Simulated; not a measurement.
Relaxed-ion elastic tensor of Gd (fcc (Cu type), space group No. 225) in GPa (Voigt order), DFT-r²SCAN with PAW potentials; density 7.55 g/cm³, 34.57 Å³ per atom.

|  | 1 | 2 | 3 | 4 | 5 | 6 |
|---|---|---|---|---|---|---|
| 1 | 48.2 | 29.0 | 29.0 | 0.0 | 0.0 | 0.0 |
| 2 | 29.0 | 48.2 | 29.0 | 0.0 | 0.0 | 0.0 |
| 3 | 29.0 | 29.0 | 48.2 | 0.0 | 0.0 | 0.0 |
| 4 | 0.0 | 0.0 | 0.0 | 33.1 | 0.0 | 0.0 |
| 5 | 0.0 | 0.0 | 0.0 | 0.0 | 33.1 | 0.0 |
| 6 | 0.0 | 0.0 | 0.0 | 0.0 | 0.0 | 33.1 |

Q: Is the crystal mechanically stable?

A: Yes: the smallest eigenvalue of C is 19.2 GPa.

Q: Work out the Voigt, Reuss and Hill averages.

A: K_V = 35.4, K_R = 35.4, K_H = 35.4; G_V = 23.7, G_R = 16.7, G_H = 20.2 GPa.

Q: Give Young's modulus, Poisson's ratio, Pugh's ratio and the universal anisotropy index.

A: E = 9KG/(3K + G) = 50.9 GPa; ν = 0.26; K/G = 1.75 (near the Pugh limit of 1.75, no verdict); A_U = 5G_V/G_R + K_V/K_R − 6 = 2.07.

Q: Estimate the sound speeds and the Debye temperature.

A: v_l = √((K + 4G/3)/ρ) = 2870 m/s, v_t = √(G/ρ) = 1640 m/s, mean 1820 m/s; Θ = (h/k)(3n/4πV)^(1/3) v_m = 166 K.

Q: Give the Zener ratio and Young's modulus along [100], [110] and [111].

A: A = 2C44/(C11 − C12) = 3.44; 1/E = S11 − 2(S11 − S12 − S44/2)Γ with Γ = 0, 1/4, 1/3 gives 26.5, 51.6, 75.6 GPa.

Q: Solve the Christoffel equation for the three sound speeds along [100], [110], [111].

A: Eigenvalues of C_ijkl n_j n_l equal ρv². In km/s, slowest first: [100] 2.09, 2.09, 2.53; [110] 1.13, 2.09, 3.08; [111] 1.52, 1.52, 3.24.

Space group Fm-3m (fcc (Cu type)). The cell is a constructed one: a structure type filled with these elements; the Crystallography Open Database copy checked does not list it. It is not the phase usual at ambient conditions (space group No. 194). The cell was relaxed with r²SCAN under the symmetry of its start; whether a distortion lowers the energy is not shown. Spin order of the final state: ferromagnetic, chosen from 3 collinear starts compared on coarse meshes (ties went to the first, and starts can fall back to one state), not a proven ground state. Caveat: open 4f shells can settle in a state that is not the lowest. Other orbital occupations within this spin state were not tried. No Hubbard U is applied. As this level gives no gap, shear constants depend on the k-mesh and smearing (Fermi–Dirac, 0.1 eV here). Spin–orbit coupling is left out wherever it is not named.

Potentials: the later of the program's two PAW sets.
